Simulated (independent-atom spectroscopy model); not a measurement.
Simulated microprobe data: single-scattering Monte Carlo (8000 tracks, Dirac elastic cross sections, Joy-Luo stopping), k-ratios against notional pure-element standards, absorption on the way out, no fluorescence or Coster-Kronig feeding. H to Be give no line.

Task: At 10 keV and take-off angle 52.5° a compound of density 2.147 g/cm³ gives the k-ratios Na Kα 0.281, Mg Kα 0.0468, Cl Kα 0.607. It holds only these elements. What is its simplest formula?

Result: The composition follows by iterating the matrix correction: Na₆MgCl₈, with mass fractions Na 30.9 %, Mg 5.5 %, Cl 63.6 %. The matrix corrections, mass fraction over k-ratio, are Na 1.10, Mg 1.17, Cl 1.05; the escaping fractions of the generated X-rays are Na 0.81, Mg 0.76, Cl 0.96.

Run: 0.48 s of CPU time on 1 thread of Intel(R) Xeon(R) Processor @ 2.60GHz (shared host), peak memory 0.87 GiB. The time includes the standards where they had not yet been cached.
